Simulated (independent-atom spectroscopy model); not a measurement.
# X-ray reflectivity of Si₃N₄ / B₄C / Hf / NbN / SrTiO₃

Model calculation of the specular X-ray reflectivity by Parratt recursion with Névot-Croce roughness and Henke factors; no beam divergence or background; θ is the grazing angle of incidence, not 2θ. Photon energy 17479.3 eV; layers from the top.

```
 layer  density (g/cm³)  thickness (nm)  roughness of its top (nm)
 Si₃N₄             2.93              10                       0.63
   B₄C             2.21            2.13                        0.1
    Hf            12.29            4.07                       0.49
   NbN             7.63            15.2                       0.36
SrTiO₃             5.12       substrate                       0.67
```

| θ (°) | log₁₀ R |
| --- | --- |
| 0.06 | 0.00 |
| 0.07 | 0.00 |
| 0.08 | 0.00 |
| 0.09 | -0.01 |
| 0.1 | -0.01 |
| 0.11 | -0.01 |
| 0.12 | -0.02 |
| 0.13 | -0.03 |
| 0.14 | -0.06 |
| 0.15 | -0.11 |
| 0.16 | -0.19 |
| 0.17 | -0.27 |
| 0.18 | -0.39 |
| 0.19 | -0.64 |
| 0.2 | -0.81 |
| 0.21 | -0.73 |
| 0.22 | -0.70 |
| 0.23 | -0.76 |
| 0.24 | -0.91 |
| 0.25 | -1.13 |
| 0.26 | -1.37 |
| 0.27 | -1.55 |
| 0.28 | -1.61 |
| 0.29 | -1.59 |
| 0.3 | -1.53 |
| 0.31 | -1.48 |
| 0.32 | -1.47 |
| 0.33 | -1.51 |
| 0.34 | -1.60 |
| 0.35 | -1.72 |
| 0.36 | -1.84 |
| 0.37 | -1.93 |
| 0.38 | -2.00 |
| 0.39 | -2.07 |
| 0.4 | -2.17 |
| 0.41 | -2.30 |
| 0.42 | -2.44 |
| 0.43 | -2.58 |
| 0.44 | -2.71 |
| 0.45 | -2.83 |

The reflectivity stays below one half from 0.18° on. Away from its ends the grid shows 2 minima deeper than 0.02 in log₁₀ R, and log₁₀ R is -2.8 at 0.45°.
